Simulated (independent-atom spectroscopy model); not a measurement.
Model calculation of the specular X-ray reflectivity by Parratt recursion with Névot-Croce roughness and Henke factors; no beam divergence or background; θ is the grazing angle of incidence, not 2θ. Photon energy 6930.3 eV (λ = 1.7890 Å).

Problem. A film of In lies on SiO₂ (density 2.2 g/cm³, roughness 0.18 nm). What thickness, density and surface roughness give this curve?

| θ (°) | log₁₀ R |
| --- | --- |
| 0.08 | -0.02 |
| 0.11 | -0.03 |
| 0.14 | -0.04 |
| 0.17 | -0.05 |
| 0.2 | -0.06 |
| 0.23 | -0.08 |
| 0.26 | -0.09 |
| 0.29 | -0.11 |
| 0.32 | -0.14 |
| 0.35 | -0.19 |
| 0.38 | -0.27 |
| 0.41 | -0.46 |
| 0.44 | -0.77 |
| 0.47 | -0.89 |
| 0.5 | -1.29 |
| 0.53 | -1.39 |
| 0.56 | -1.32 |
| 0.59 | -1.61 |
| 0.62 | -2.04 |
| 0.65 | -1.80 |
| 0.68 | -1.73 |
| 0.71 | -2.02 |
| 0.74 | -2.54 |
| 0.77 | -2.27 |
| 0.8 | -2.07 |
| 0.83 | -2.23 |
| 0.86 | -2.75 |
| 0.89 | -2.87 |
| 0.92 | -2.46 |
| 0.95 | -2.40 |
| 0.98 | -2.70 |
| 1.01 | -3.36 |
| 1.04 | -3.03 |
| 1.07 | -2.69 |
| 1.1 | -2.73 |
| 1.13 | -3.13 |
| 1.16 | -3.82 |
| 1.19 | -3.21 |
| 1.22 | -2.93 |
| 1.25 | -3.02 |
| 1.28 | -3.50 |
| 1.31 | -4.16 |
| 1.34 | -3.41 |
| 1.37 | -3.16 |
| 1.4 | -3.28 |
| 1.43 | -3.82 |
| 1.46 | -4.48 |
| 1.49 | -3.62 |
| 1.52 | -3.38 |
| 1.55 | -3.51 |
| 1.58 | -4.09 |
| 1.61 | -4.80 |
| 1.64 | -3.83 |
| 1.67 | -3.59 |
| 1.7 | -3.72 |
| 1.73 | -4.31 |
| 1.76 | -5.17 |
| 1.79 | -4.05 |
| 1.82 | -3.79 |
| 1.85 | -3.91 |

Solution. The curve was made with thickness 33.1 nm, density 6.83 g/cm³ and roughness 0.5 nm. In a fit the fringe spacing fixes the thickness, the fringe contrast, and the critical angle where the film's is the higher one, the density, and the decay at high angle the roughness. Three successive clear minima on this grid, from 1.46° to 1.76°, give λ/(2Δsin θ) ≈ 34 nm without a refraction correction.
